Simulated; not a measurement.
WN in space group P-6m2 (No. 187; N on 1a, W on 1d) under volume change, PBE in a plane-wave PAW code, shape and atoms relaxed at each volume.

```csv
V (Å³/atom),E − E(relaxed) (meV/atom),P (GPa)
9.404,[?],[?]
9.714,48.5,26.54
10.024,11.5,12.18
10.334,0.0,0.00
10.644,10.3,-10.32
10.954,[?],[?]
11.264,83.2,-26.48
```

Complete the blanks.


- 9.404, E − E(relaxed) (meV/atom): 115.8
- 9.404, P (GPa): 43.44
- 10.954, E − E(relaxed) (meV/atom): 38.9
- 10.954, P (GPa): -19.07

What does a third-order Birch–Murnaghan fit give for V₀, B₀ and B′?

V₀ = 10.33 Å³/atom, B₀ = 373 GPa, B′ = 4.5.

The workflow started from an entry of the Crystallography Open Database (COD), which files this formula under 2 space groups. Its standing as an ambient phase is unchecked. The PBE relaxation kept the symmetry of its start; its stability against distortions is not shown here. No spin polarisation was allowed. Spin–orbit coupling is left out wherever it is not named.

Potentials: the later of the program's two PAW sets.
